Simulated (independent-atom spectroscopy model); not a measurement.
PrFe₂Si₂: electron backscattering and penetration

Material: PrFe₂Si₂, density 6.326 g/cm³ (from a cell in the Crystallography Open Database). Simulated by single-scattering Monte Carlo in a thick homogeneous target (6000 tracks per energy, so values carry statistical noise): Dirac partial-wave elastic cross sections of free atoms and continuous slowing down by the Joy-Luo formula, without straggling or secondary electrons. Tracks are followed down to 3 % of the beam energy or 100 eV, whichever is larger.

Input settings:

```yaml
task: "sem"
elements: ["Pr", "Fe", "Si"]
counts: [1, 2, 2]
density: 6.326   # g/cm^3
beam_energy: [3, 30, 50]   # keV
tilt: 60   # deg
```

Beam tilt 60° from the normal.

```
beam (keV)  backscatter coefficient  mean exit energy / beam energy  depth holding 99 % of tracks (nm)  median deposition depth (nm)  radius holding 90 % of exits (nm)
         3                     0.51                            0.74                                 65                            15                                 40
        30                     0.53                            0.79                               2600                           680                               1600
        50                     0.55                            0.80                               6000                          1600                               3600
```

Run: 2.4 s of CPU time on 1 thread of Intel(R) Xeon(R) Processor @ 2.60GHz (shared host), peak memory 0.87 GiB.
